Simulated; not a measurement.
CaTiHO₂ in space group P4/mmm (No. 123; Ca on 1d, Ti on 1a, O on 2f, H on 1b), PBEsol in a plane-wave PAW code, all energies at zero smearing, with the estimated change up to a 700 eV cutoff added, with one set of potentials and settings (totals compare only within such a set). Cell of 5 atoms (1 Ca, 1 Ti, 2 O, 1 H): -5411.332 eV.

```csv
element,reference phase,E (eV/atom)
Ca,"Fm-3m, 1 atoms in the cell",-1793.7332
Ti,"P6/mmm, 3 atoms in the cell",-2473.9163
O,"C2/m, 4 atoms in the cell, spin-polarised",-558.3609
H,"Cmce, 4 atoms in the cell",-15.6186
```

Formation energy per atom, worked out: (-5411.332 − 1×(-1793.7332) − 1×(-2473.9163) − 2×(-558.3609) − 1×(-15.6186))/5 = -2.268 eV/atom (-219 kJ per mol of atoms), at 0 K, without zero-point energy or fitted corrections.

The start of the workflow was typed in or built on a structure type; neither database checked (COD, Materials Project) lists it. Its standing as an ambient phase is unchecked. The cell was relaxed with PBEsol under the symmetry of its start; whether a distortion lowers the energy is not shown. The workflow began spin-polarised and lost its moments. The cell computed holds one magnetic atom, so no antiferromagnetic order was within reach. The references are the lowest solids computed at this level, not always the standard phases (solids in place of the gases).

Potentials: the earlier of the program's two PAW sets. The files were generated under PBE; for other functionals the program regenerates the frozen cores, and for LDA and PBEsol the local potential too.
